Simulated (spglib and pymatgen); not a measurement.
# Rb2ZnF4 in I4/mmm

Space group I4/mmm (No. 139); a = b = 4.1228 Å, c = 13.6825 Å, α = β = γ = 90.00°

| atom | site | symmetry | x | y | z |
|---|---|---|---|---|---|
| Rb | 4e | 4mm | 0.0000 | 0.0000 | 0.3530 |
| Zn | 2a | 4/mmm | 0.0000 | 0.0000 | 0.0000 |
| F | 4e | 4mm | 0.0000 | 0.0000 | 0.1477 |
| F | 4c | mmm. | 0.0000 | 0.5000 | 0.0000 |

All Zn atoms are moved by 0.15 Å along [110], the rest is kept.

Problem. What space group results, and how do the sites split?

Solution. Orthorhombic, point group mm2 (order 4, from 16), Pearson symbol oF28. Geometry alone; nothing is said of energy. Sites in one of the equivalent settings:

Space group Fmm2 (No. 42); a = c = 5.8305 Å, b = 13.6825 Å, α = β = γ = 90.00°

```
atom  site  symmetry       x       y       z
----  ----  --------  ------  ------  ------
Rb      8c       m..  0.0000  0.3530  0.0000
Zn      4a       mm2  0.0000  0.0000  0.0257
F       8c       m..  0.0000  0.1477  0.0000
F       8d       .m.  0.2500  0.0000  0.2500
```

Structure: Materials Project mp-1025286, relaxed with DFT. Analysis: spglib and pymatgen, 0.01 Å.
